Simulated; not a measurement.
SrTe (rock salt, space group No. 225) at seven volumes, DFT-LDA with PAW potentials, scaled uniformly. One row is withheld.

```tsv
V (Å³/atom)	P (GPa)
31.611	4.54
32.654	2.78
33.696	?
34.738	0.01
35.780	-1.09
36.822	-2.02
37.864	-2.81
```

**Question.** Fit the shown pressures and predict the withheld one.

**Answer.** P = (3/2)B₀(x^(7/2) − x^(5/2))[1 + (3/4)(B′ − 4)(x − 1)] with x = (V₀/V)^(2/3). Least squares on the six rows gives V₀ = 34.742 Å³/atom, B₀ = 39.3 GPa, B′ = 4.27. At V = 33.696, x = 1.0206 and P = 1.28 GPa. The run itself gave 1.28 GPa.

Space group Fm-3m (rock salt). The LDA relaxation kept the symmetry of its start. Spin–orbit coupling is left out wherever it is not named.

Potentials: the later of the program's two PAW sets.
